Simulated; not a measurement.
MoN (space group P-6m2)

```yaml
crystal:
  lattice:
    - [2.82996, 0.00000, 0.00000]
    - [-1.41498, 2.45082, 0.00000]
    - [0.00000, 0.00000, 2.80811]
  atoms:
    - { symbol: Mo, position: [0.00000, 0.00000, 0.00000] }
    - { symbol: N, position: [0.66667, 0.33333, 0.50000] }
```

The slice is a (-1 1 0 0) plane (indices of the conventional cell) through the point (0.667, 0.333, 0.500) (fractional), spanned by u = [001] and v = [110] in vectors of this cell: u (2.81 Å) and v (2.83 Å, at 90° to u). It covers one period; positions are fractions (u, v).

All values below come from LDA (plane waves to 420 eV, PAW, scalar-relativistic). k mesh 19×19×16. Inside the PAW spheres the values are not all-electron values, and peaks at nuclei hang on which shells count as valence. MoN is run without spin polarisation. MoN was relaxed with its symmetry unable to fall. This structure of MoN comes from the Materials Project and wasn't matched to a measured cell, so whether it has been observed is unchecked; the measured ambient cells at hand have space group No. 186.

### Question
Predict the map of the electrostatic potential energy of an electron, from the cell's mean on the slice.

### Answer
```tsv
v \ u	0.00	0.10	0.20	0.30	0.40	0.50	0.60	0.70	0.80	0.90
0.90	x	x	x	x	11.8	11.6	11.8	x	x	x
0.80	x	x	x	10.0	8.9	8.0	8.9	10.0	x	x
0.70	x	x	10.3	7.0	<5.0	<5.0	<5.0	7.0	10.3	x
0.60	13.6	12.6	9.1	<5.0	<5.0	x	<5.0	<5.0	9.1	12.6
0.50	13.8	12.5	8.1	<5.0	x	x	x	<5.0	8.1	12.5
0.40	13.6	12.6	9.1	<5.0	<5.0	x	<5.0	<5.0	9.1	12.6
0.30	x	x	10.3	7.0	<5.0	<5.0	<5.0	7.0	10.3	x
0.20	x	x	x	10.0	8.9	8.0	8.9	10.0	x	x
0.10	x	x	x	x	11.8	11.6	11.8	x	x	x
0.00	x	x	x	x	12.6	12.7	12.6	x	x	x
```

Values: electrostatic potential energy of an electron, from the cell's mean, in eV. Points within 0.9 Å of a nucleus are blanked (x), as the pseudised field means little there. Values under 5 eV are set to 5. The zero, the cell's mean, hangs on the PAW cores.
